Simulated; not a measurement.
Formation energies at 0 K from plane-wave PAW r²SCAN, against the elements in the same set-up, with no fitted corrections:

| phase | ΔH_f (eV/atom) |
|---|---|
| CuSe, Cmcm (Cu on 8f, Cu on 4c, Se on 4c, Se on 8f) | -0.183 |
| CuSe2, Pnnm (Cu on 2a, Se on 4g) | -0.135 |

Task: Is Cu3Se2, P-42_1m (Cu on 2a, Cu on 4e, Se on 4e) stable against these phases and the elements? Estimate its formation energy too.

Result: Its ΔH_f is -0.189 eV/atom. The lowest competing mixture is 0.80 CuSe + 0.20 Cu (fractions of atoms) at -0.147 eV/atom, so it lies 42 meV/atom below it and is stable within this set. The full set behind this holds at least three quarters of the ordered compounds of these elements in the selection from the Crystallography Open Database that was checked; others could change the result. Cu2Se, the well-known copper-rich neighbour, is not among the phases compared here, so the margin against CuSe + Cu doesn't show that Cu3Se2 is stable against Cu2Se + CuSe.

Standing as an ambient phase not checked: Cu3Se2, P-42_1m (Cu on 2a, Cu on 4e, Se on 4e); CuSe, Cmcm (Cu on 8f, Cu on 4c, Se on 4c, Se on 8f); CuSe2, Pnnm (Cu on 2a, Se on 4g). All cells were relaxed under the symmetry of their starts (and spin orders); stability against distortions was not tested throughout. Rows with no word on spin ran without spin polarisation. Spin–orbit coupling is left out wherever it is not named.

Potentials: the earlier of the program's two PAW sets. The files were generated under PBE; for other functionals the program regenerates the frozen cores, and for LDA and PBEsol the local potential too.

Formation energies count from the lowest solids of the elements computed at the same level, not from gases.
